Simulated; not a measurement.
TiPbO₃ (cubic perovskite, Pm-3m) under volume change, PBEsol in a plane-wave PAW code, scaled uniformly.

| V (Å³/atom) | E − E(relaxed) (meV/atom) | P (GPa) |
|---|---|---|
| 10.960 | 68.9 | 22.18 |
| 11.321 | 28.9 | 13.54 |
| 11.682 | 6.8 | 6.21 |
| 12.043 | 0.0 | -0.01 |
| 12.405 | 6.1 | -5.29 |
| 12.766 | 23.3 | -9.77 |
| 13.127 | 49.7 | -13.57 |

### Question
What does a third-order Birch–Murnaghan fit give for V₀, B₀ and B′?

### Answer
V₀ = 12.04 Å³/atom, B₀ = 191 GPa, B′ = 4.5.

This is a known high-temperature phase of the composition, computed here at zero pressure and temperature. Symmetry was held in the PBEsol relaxation. At this level the phase is dynamically unstable (imaginary phonons). No spin polarisation was allowed. Scalar-relativistic: spin–orbit coupling is off unless named, which matters more the heavier the elements.

Potentials: the earlier of the program's two PAW sets. The files were generated under PBE; for other functionals the program regenerates the frozen cores, and for LDA and PBEsol the local potential too.
